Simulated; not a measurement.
# GaN in Pm-3n

```cif
data_Ga6N6
_chemical_formula_sum 'Ga6 N6'
_space_group_name_H-M_alt 'Pm-3n'
_space_group_IT_number 223
_space_group_name_Hall '-P 4n 2 3'
_cell_length_a 5.57131
_cell_length_b 5.57131
_cell_length_c 5.57131
_cell_angle_alpha 90.000
_cell_angle_beta 90.000
_cell_angle_gamma 90.000
loop_
_atom_site_label
_atom_site_type_symbol
_atom_site_symmetry_multiplicity
_atom_site_Wyckoff_symbol
_atom_site_fract_x
_atom_site_fract_y
_atom_site_fract_z
_atom_site_occupancy
Ga1 Ga 6 c 0.00000 0.50000 0.25000 1
N1 N 6 d 0.00000 0.25000 0.50000 1
```

### Question
How many optical modes are there at Γ, of which symmetry, and which show in IR and Raman spectra?

### Answer
Point group m-3m, 12 atoms in the primitive cell, 36 modes. Γ = 2A2g + 2Eg + 2T1g + 2T2g + 4T1u + 2T2u. Acoustic: T1u. IR active: 3T1u. Raman active: 2Eg + 2T2g. Silent: 2A2g + 2T1g + 2T2u. (Labels as in phonopy's character tables, standard setting.)

Cell and atoms are relaxed ones (PBE, not spin-polarised, no dispersion term). These elements were put into this structure type; it need not be a real phase. Worked out with spglib and pymatgen to 0.01 Å.
